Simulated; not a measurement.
Hg2SeF2: balancing the decomposition

All numbers below come from DFT PBE+D3(BJ), scalar-relativistic, plane waves, PAW. Settings: cutoff 420 eV, Γ-centred meshes spaced at most about 0.3 Å⁻¹, and about 0.25 Å⁻¹ or finer for metals (2π included), Gaussian smearing. No spin polarisation.

Formation energies are uncorrected and refer to the elements' standard structures at the same level (F₂ as a molecule). The references include crystalline Hg.

All energies are static (0 K, no zero-point motion). Spin–orbit coupling, which can matter for Hg, is left out.

A trial structure of Hg2SeF2 (reached from: two kinds of sheet stacked in turn; relaxed: space group P4/nmm (No. 129), a = 4.739 Å, c = 11.016 Å) has a formation energy of -0.581 eV/atom. At its composition the lowest mixture among the elements and 5 reference phases computed alike (others may be missing) consists of these:

| phase | source | ΔE_f (eV/atom) |
| --- | --- | --- |
| HgF (I4/mmm) | COD | -1.203 |
| SeF4 (P2_12_12_1) | Materials Project | -1.726 |
| Hg3Se2F2 (I2_13) | Materials Project | -0.787 |

Question: Write the balanced decomposition and find its energy per atom, per formula unit and per mole of formula units.

Answer: Balancing Hg, Se and F gives 9 Hg2SeF2 → 6 HgF + SeF4 + 4 Hg3Se2F2. The left side holds 45 atoms, and the products take 12/45 (HgF), 5/45 (SeF4) and 28/45 (Hg3Se2F2) of them. The mixture therefore lies at 12/45 × (-1.203) + 5/45 × (-1.726) + 28/45 × (-0.787) = -1.002 eV/atom. The reaction energy is -1.002 − (-0.581) = -0.421 eV/atom. Times 5 atoms that is -2.105 eV per Hg2SeF2, and times 96.485 it is -203 kJ per mole of Hg2SeF2. Decomposition is downhill, so the trial structure is unstable against this mixture.
